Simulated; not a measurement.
Relaxed MgF2 (rutile):

```
MgF2
1.0
    9.11096     0.00000     0.00000
    4.55548     4.55548     0.00000
    0.00000     0.00000     3.01201
Mg F
4 8
Cartesian
  2.27774   2.27774   1.50601
  6.83322   2.27774   1.50601
  0.00000   0.00000   0.00000
  4.55548   0.00000   0.00000
  3.65796   0.89752   1.50601
  8.21344   0.89752   1.50601
 10.00848   3.65796   1.50601
  5.45300   3.65796   1.50601
  1.38022   1.38022   0.00000
  5.93570   1.38022   0.00000
  3.17526   3.17526   0.00000
  7.73074   3.17526   0.00000
```

The atoms are displaced by Q × the pattern below (from a DFPT mode at M = (0.5, 0.5, 0.0), largest move 1; Q in Å), at fixed cell. It is one choice among 2 degenerate patterns. (q is in reciprocal vectors of the primitive cell; the cell shown is doubled to hold the pattern.)

```json
[
 {"atom": "Mg1", "x": "-0.991", "y": "0.132", "z": "0.000"},
 {"atom": "Mg2", "x": "0.991", "y": "-0.132", "z": "0.000"},
 {"atom": "Mg3", "x": "0.072", "y": "-0.985", "z": "0.000"},
 {"atom": "Mg4", "x": "-0.072", "y": "0.985", "z": "0.000"},
 {"atom": "F5", "x": "-0.294", "y": "0.697", "z": "0.000"},
 {"atom": "F6", "x": "0.294", "y": "-0.697", "z": "0.000"},
 {"atom": "F7", "x": "-0.294", "y": "0.697", "z": "0.000"},
 {"atom": "F8", "x": "0.294", "y": "-0.697", "z": "0.000"},
 {"atom": "F9", "x": "-0.650", "y": "-0.154", "z": "0.000"},
 {"atom": "F10", "x": "0.650", "y": "0.154", "z": "0.000"},
 {"atom": "F11", "x": "-0.650", "y": "-0.154", "z": "0.000"},
 {"atom": "F12", "x": "0.650", "y": "0.154", "z": "0.000"}
]
```

Calculation: LDA (plane waves to 420 eV, PAW, scalar-relativistic). k mesh 7×7×11 (Γ-centred), Fermi-Dirac smearing 0.05 eV. The energy includes the smearing's −TS. MgF2 was relaxed with its symmetry unable to fall. The relaxation of MgF2 began in Pnnm and ended in this group. ΔE is measured from the undisplaced structure.

The scan covers Q from -0.180 to 0.180 Å in 13 points.

**Question.** Which space group does the distorted structure have?

**Answer.** P2/m (No. 10), lowered from P4_2/mnm.

**Question.** What is the energy change at Q = 0.180 Å?

**Answer.** 128.1 meV/cell.

**Question.** What harmonic wavenumber does the curvature at Q = 0 give?

**Answer.** 110 cm⁻¹.

(For displaced atoms, the force is minus the slope of the energy, and its curvature is a force constant, which sets phonon frequencies.)
